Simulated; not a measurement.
KPH2O4 in space group Fdd2 (No. 43; Pearson symbol oF64) at seven volumes, r²SCAN (plane waves, PAW), shape and atoms relaxed at each. One row is withheld.

```tsv
V (Å³/atom)	P (GPa)	gap on the k-mesh (eV)
11.010	?	?
11.373	2.18	6.55
11.736	0.97	6.41
12.099	0.00	6.27
12.462	-0.77	6.14
12.825	-1.38	6.02
13.188	-1.83	5.90
```

### Question
Fit the shown pressures and predict the withheld one.

### Answer
Third-order Birch–Murnaghan: P = (3/2)B₀(x^(7/2) − x^(5/2))[1 + (3/4)(B′ − 4)(x − 1)] with x = (V₀/V)^(2/3). Least squares on the six rows gives V₀ = 12.098 Å³/atom, B₀ = 28.68 GPa, B′ = 6.82. At V = 11.010, x = 1.0648 and P = 3.71 GPa. The run itself gave 3.66 GPa.

### Question
Do the same for the gap.

### Answer
A parabola in y = ln(V/V₀) gives E_g = 6.27 + (-4.4)y + (1)y² eV; at y = -0.0942 that is 6.70 eV. The run gave 6.70 eV.

The workflow started from a Materials Project entry (that database holds measured and hypothetical structures alike); the Crystallography Open Database files this formula in space group No. 43, but the cells were not matched. Its standing as an ambient phase is unchecked. The r²SCAN relaxation kept the symmetry of its start; whether a distortion lowers the energy is not shown.

Potentials: the earlier of the program's two PAW sets. The files were generated under PBE; for other functionals the program regenerates the frozen cores, and for LDA and PBEsol the local potential too.
